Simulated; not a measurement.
Mn (fcc (Cu type), Fm-3m) at seven volumes, PBEsol (plane waves, PAW), scaled uniformly. One row is withheld.

```tsv
V (Å³/atom)	P (GPa)
9.424	35.85
9.735	?
10.046	10.07
10.356	0.00
10.667	-8.58
10.978	-15.87
11.288	-22.07
```

Q: Fit the shown pressures and predict the withheld one.

A: P = (3/2)B₀(x^(7/2) − x^(5/2))[1 + (3/4)(B′ − 4)(x − 1)] with x = (V₀/V)^(2/3). Least squares on the six rows gives V₀ = 10.356 Å³/atom, B₀ = 309 GPa, B′ = 4.37. At V = 9.735, x = 1.0421 and P = 21.88 GPa. The run itself gave 21.92 GPa.

This is a known high-temperature phase of the composition, computed here at zero pressure and temperature. The PBEsol relaxation kept the symmetry of its start; its stability against distortions is not shown here. The workflow began spin-polarised and lost its moments.

Potentials: the later of the program's two PAW sets.
